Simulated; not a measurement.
CdSiP2 (chalcopyrite)

```
CdSiP2
1.0
   -2.86195     2.86195     5.29123
    2.86195    -2.86195     5.29123
    2.86195     2.86195    -5.29123
Cd Si P
2 2 4
Cartesian
  0.00000   2.86195   2.64561
  0.00000   0.00000   0.00000
  2.86195   0.00000   2.64561
  0.00000   0.00000   5.29123
  1.43098   1.69184  -1.32281
  1.43098   1.17012   3.96842
  4.03207   1.43098   1.32281
 -1.17012   1.43098   6.61403
```

The volume is varied about the relaxed value V₀ at fixed cell shape. The atoms relax within the cell's symmetry.

Method: PBE (plane waves to 420 eV, PAW, scalar-relativistic). k mesh 8×8×8 (Γ-centred), Fermi-Dirac smearing 0.05 eV. E stands for the smeared free energy. Compression counts positive. With the shape held, the modulus is that of even scaling; a crystal free to change shape is softer. CdSiP2 was relaxed with its symmetry unable to fall. Relaxed CdSiP2 has the space group of a phase filed in the COD or a table of measured cells, and wasn't matched to it further. ΔE is measured from the relaxed starting cell.

```json
[
 {"V (Å³/atom)": "19.503", "ΔE (meV/atom)": "61.3"},
 {"V (Å³/atom)": "19.936", "ΔE (meV/atom)": "37.6"},
 {"V (Å³/atom)": "20.369", "ΔE (meV/atom)": "20.3"},
 {"V (Å³/atom)": "20.803", "ΔE (meV/atom)": "8.7"},
 {"V (Å³/atom)": "21.236", "ΔE (meV/atom)": "2.1"},
 {"V (Å³/atom)": "21.670", "ΔE (meV/atom)": "0.0"},
 {"V (Å³/atom)": "22.103", "ΔE (meV/atom)": "2.0"},
 {"V (Å³/atom)": "22.536", "ΔE (meV/atom)": "withheld"},
 {"V (Å³/atom)": "22.970", "ΔE (meV/atom)": "16.4"},
 {"V (Å³/atom)": "23.403", "ΔE (meV/atom)": "28.0"},
 {"V (Å³/atom)": "23.837", "ΔE (meV/atom)": "42.3"}
]
```

### Question
Fit a third-order Birch-Murnaghan form (E₀, V₀, B₀, B₀′ free) to the given rows and predict ΔE at V = 22.536.

### Answer
Least squares on the 10 given rows: ΔE = E₀ + (9V₀B₀/16)·y²·[2 + (B₀′ − 4)y], y = (V₀/V)^(2/3) − 1, with V₀ = 21.666 Å³/atom, B₀ = 74.54 GPa (160.2 GPa = 1 eV/Å³; the term in eV is multiplied by 1000), B₀′ = 4.66, E₀ = 0.03 meV/atom; root-mean-square residual 0.02 meV/atom. At 22.536 the fit gives 7.6 meV/atom; the calculation gives 7.5 meV/atom, so the interpolation is off by 0.1 (+1.3 %). For the pressure the fit gives -2.7 GPa against the computed -2.7 GPa.

(A scan under strain: stresses follow from slopes of the energy per volume, elastic moduli from its curvatures.)
